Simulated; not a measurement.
In plane-wave PAW PBEsol, WO3 in the monoclinic phase (P2_1/c; W on 4e, O on 4e, O on 4e, O on 4e) relaxes to a = 5.316 Å, b = 5.275 Å, c = 7.739 Å, β = 90.7°. O on 4e has 2 nearest neighbours from 1.83 Å (bent). Its formation energy from the elements is -2.16 eV/atom, with no fitted shifts.

The Kohn–Sham gap is 1.66 eV (smallest direct gap 1.66 eV). HSE06 on the same cell gives 2.88 eV. Gap from PBEsol with spin–orbit coupling: 1.57 eV. Electrons at the band edge weigh 0.37, 0.68, 6.9 mₑ (principal values).

Bader charges are W +3.03, O -1.03 to -0.98 e.

The workflow started from a Materials Project entry (that database holds measured and hypothetical structures alike); the Crystallography Open Database files this formula in space group No. 14, but the cells were not matched. Its standing as an ambient phase is unchecked. The PBEsol relaxation kept the symmetry of its start; whether a distortion lowers the energy is not shown. The run is not spin-polarised. No Hubbard U is applied. The references are the lowest solids computed at this level, not always the standard phases (solids in place of the gases). Spin–orbit coupling is left out wherever it is not named.

Potentials: the later of the program's two PAW sets.
